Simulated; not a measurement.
Mg2Ga5:
```yaml
crystal:
  lattice:
    - [-4.29234, 4.29234, 3.52609]
    - [4.29234, -4.29234, 3.52609]
    - [4.29234, 4.29234, -3.52609]
  atoms:
    - { symbol: Mg, position: [0.70084, 0.70084, 0.40167] }
    - { symbol: Mg, position: [0.29916, 0.29916, 0.59833] }
    - { symbol: Mg, position: [0.70084, 0.29916, 0.00000] }
    - { symbol: Mg, position: [0.29916, 0.70084, 0.00000] }
    - { symbol: Ga, position: [0.88389, 0.18218, 0.70171] }
    - { symbol: Ga, position: [0.11611, 0.81782, 0.29829] }
    - { symbol: Ga, position: [0.18218, 0.48047, 0.29829] }
    - { symbol: Ga, position: [0.81782, 0.51953, 0.70171] }
    - { symbol: Ga, position: [0.48047, 0.18218, 0.29829] }
    - { symbol: Ga, position: [0.51953, 0.81782, 0.70171] }
    - { symbol: Ga, position: [0.18218, 0.88389, 0.70171] }
    - { symbol: Ga, position: [0.81782, 0.11611, 0.29829] }
    - { symbol: Ga, position: [0.70673, 0.70673, 0.00000] }
    - { symbol: Ga, position: [0.29327, 0.29327, 0.00000] }
```

Relaxed with r²SCAN. Special points in fractions of this cell's reciprocal vectors: Γ (0.000, 0.000, 0.000); X (0.000, 0.000, 0.500); M (-0.500, 0.500, 0.500); Z (0.419, 0.419, -0.419); Z0 (-0.419, 0.581, 0.419); P (0.250, 0.250, 0.250); N (0.000, 0.500, 0.000).

**Question.** List the band energies nearest the Fermi level at these points for DFT-r²SCAN with PAW potentials.

**Answer.** In eV from the Fermi level; about four levels below and three above (degenerate sets whole), none deeper than 8.9 eV; points with the same levels are listed once.

```tsv
k	below	above
Γ	-3.78 -3.78 -2.45 -2.45 -2.17	0.23 0.95 1.01
X	-2.01 -1.75 -1.29 -0.90	0.35 0.52 0.67
M	-0.53 -0.47 -0.47 -0.44	0.29 0.78 1.30 1.30
Z	-0.44 -0.44 -0.10 -0.04	0.35 0.95 1.43 1.44 1.44
P	-2.03 -0.95 -0.95 -0.02	0.82 1.22 2.18 2.18
N	-1.29 -0.91 -0.77 -0.32	0.08 0.59 1.83
```

Space group I4/mmm. The workflow started from a Materials Project entry (that database holds measured and hypothetical structures alike); the Crystallography Open Database copy checked does not list it. Its standing as an ambient phase is unchecked. The r²SCAN relaxation kept the symmetry of its start; whether a distortion lowers the energy is not shown. Scalar-relativistic: spin–orbit coupling is off unless named, which matters more the heavier the elements.

Potentials: the earlier of the program's two PAW sets.
